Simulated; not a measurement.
ScS:
```
CELL_PARAMETERS angstrom
      0.00000     2.60879     2.60879
      2.60879     0.00000     2.60879
      2.60879     2.60879     0.00000
ATOMIC_POSITIONS crystal
  Sc 0.50000 0.50000 0.50000
  S  0.00000 0.00000 0.00000
```

Relaxed with PBE. Special points in fractions of this cell's reciprocal vectors: Γ (0.000, 0.000, 0.000); X (0.500, 0.000, 0.500); U (0.625, 0.250, 0.625); K (0.375, 0.375, 0.750); L (0.500, 0.500, 0.500); W (0.500, 0.250, 0.750).

Question: List the band energies nearest the Fermi level at these points for PBE (plane waves, PAW).

Answer: In eV from the Fermi level; about four levels below and three above (degenerate sets whole), none deeper than 8.9 eV; points with the same levels are listed once.

```csv
k,below,above
Γ,-3.04 -3.04 -3.04 -0.32 -0.32 -0.32,0.16 0.16 2.37
X,-6.37 -4.26 -4.26 -2.15,0.99 2.19 2.19
U,-6.08 -5.85 -4.68 -0.49,1.87 2.03 2.29
L,-7.45 -4.98 -4.98,1.67 1.67 1.91
W,-5.75 -5.75 -5.39,0.74 0.74 1.84
```

Space group Fm-3m (rock salt). The first step of the workflow began from a Materials Project structure, measured or hypothetical; the Crystallography Open Database files this formula in space group No. 225, but the cells were not matched. Its standing as an ambient phase is unchecked. The PBE relaxation kept the symmetry of its start; whether a distortion lowers the energy is not shown. No spin polarisation was allowed. With an odd number of electrons in the cell and no spin polarisation, the count alone makes it a metal.

Potentials: the later of the program's two PAW sets.
